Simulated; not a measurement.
**How far is this KTe7 from the hull?**

These are results of DFT PBE, scalar-relativistic, plane waves, PAW, not measurements. All cells share a 420 eV cutoff and Γ-centred k meshes spaced at most about 0.3 Å⁻¹ (about 0.25 or finer for metals, 2π included). No spin polarisation.

Energies over the elements count from the elements' standard structures at the same level, with no fitted energy shifts.

All energies are static (0 K, no zero-point motion). Spin–orbit coupling, which can matter for Te, is left out. In KTe7 P-6m2 an odd number of electrons in the primitive cell allows no gap without spin; a larger cell or a magnetic state could open one. The reference form of Te is held partly by dispersion forces, which this level lacks.

The competitors are the elements and 5 reference phases of this chemical system (from databases or known types: K2Te, K2Te3, K5Te3, KTe, KTe3), relaxed at the same level; other known phases may be missing.

The candidate was reached from: CaMg7 type (P-6m2).

```
K Te
1.0
     8.92997    0.00000    0.00000
    -4.46499    7.73358    0.00000
     0.00000    0.00000    4.08230
K Te
1 7
Direct
  0.00000 0.00000 0.50000
  0.99548 0.49774 0.50000
  0.50226 0.49774 0.50000
  0.50226 0.00452 0.50000
  0.19039 0.38079 0.00000
  0.19039 0.80961 0.00000
  0.61921 0.80961 0.00000
  0.66667 0.33333 0.00000
```

Question: Where does it stand against these competitors?

Answer: Not stable. Its formation energy is -0.018 eV/atom. The lowest competing mixture at this composition is this:

| phase | space group | source | share of atoms | ΔE_f (eV/atom) |
| --- | --- | --- | --- | --- |
| Te | - | element | 0.6875 | 0.000 |
| K2Te3 | Pnma (No. 62) | Materials Project | 0.3125 | -0.726 |

The mixture lies at -0.227 eV/atom, and the candidate lies 0.21 eV/atom above it. The candidate matches no cell in the subsets of the Crystallography Open Database and the Materials Project at hand. A phase this far over the hull is unlikely to be made.
